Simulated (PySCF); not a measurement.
# C5H10 (SMILES C[C@H]1C[C@@H]1C): properties at several levels of theory

**Molecular properties.** Dipole moment: 0.12 D (B3LYP/def2-TZVP, PySCF) [1]. Dipole moment: 0.12 D (PBE/def2-TZVP, PySCF) [1]. Highest occupied level: -7.40 eV (B3LYP/def2-TZVP, PySCF) [1]. Highest occupied level: -6.33 eV (PBE/def2-TZVP, PySCF) [1]. Mean static polarisability: 60.3 bohr³ (B3LYP/def2-TZVP, PySCF) [1]. Mean static polarisability: 61.7 bohr³ (PBE/def2-TZVP, PySCF) [1]. Orbital gap: 8.56 eV (B3LYP/def2-TZVP, PySCF) [1]. Orbital gap: 7.05 eV (PBE/def2-TZVP, PySCF) [1].

[1] gas phase, geometry PBE0-D3(BJ)/def2-SVP.

Read each number with its level of theory.
